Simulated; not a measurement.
**GaAg3: what symmetry allows forces and stress to be**

```xyz
4
Lattice="2.9405 0.0000 0.0000 -1.4702 2.5465 0.0000 0.0000 0.0000 9.2609" Properties=species:S:1:pos:R:3 pbc="T T T"
Ga    1.4702    0.8488    0.0000
Ag    1.4702    0.8488    4.6304
Ag    0.0000    1.6977    2.1973
Ag    0.0000    1.6977    7.0636
```

These are results of DFT PBEsol, scalar-relativistic, plane waves, PAW, not measurements.

Settings: cutoff 420 eV, Γ-centred mesh 18×18×6 on the computed 4-atom cell, Gaussian smearing of 0.10 eV; no spin polarisation.

This distorted cell has space group P-6m2, with 12 operations.

Problem. Without a calculation: in which directions can each atom feel a force?

Solution. A force must be left unchanged by every operation that keeps its atom in place, so it lies in the space that those operations leave fixed. Atoms that the group maps onto each other feel forces of one size.
```json
{"atom": "Ga1", "site symmetry": "-6m2", "operations at the site": "12", "equivalent to atom": "1", "allowed force (Cartesian)": "none"}
{"atom": "Ag2", "site symmetry": "-6m2", "operations at the site": "12", "equivalent to atom": "2", "allowed force (Cartesian)": "none"}
{"atom": "Ag3", "site symmetry": "3m.", "operations at the site": "6", "equivalent to atom": "3", "allowed force (Cartesian)": "along (0.00, 0.00, 1.00)"}
{"atom": "Ag4", "site symmetry": "3m.", "operations at the site": "6", "equivalent to atom": "3", "allowed force (Cartesian)": "along (0.00, 0.00, 1.00)"}
```

That leaves 1 independent force component of 12. A relaxation in this cell that keeps the symmetry moves the atoms in these directions alone.

Problem. And the stress tensor?

Solution. It must be invariant under the point group, which leaves 2 independent components: yz, xz, xy vanish; xx = yy.

Problem. Do the computed values obey this?

Solution. Yes. Forces (eV/Å):
```
Ga1  0.000  0.000  0.000
Ag2  0.000  0.000  0.000
Ag3  0.000  0.000  0.207
Ag4  0.000  0.000 -0.207
```

Stress (GPa, compression positive, xx yy zz yz xz xy): -4.50 -4.50 -5.23 0.00 0.00 0.00. The program imposes the same operations on density, forces and stress, so this confirms the analysis and is no independent test of the calculation.

Timing: the PBEsol single point behind this (4 atoms in its input) took 41 s (wall time) on one thread (processor not recorded). The program was a development build.
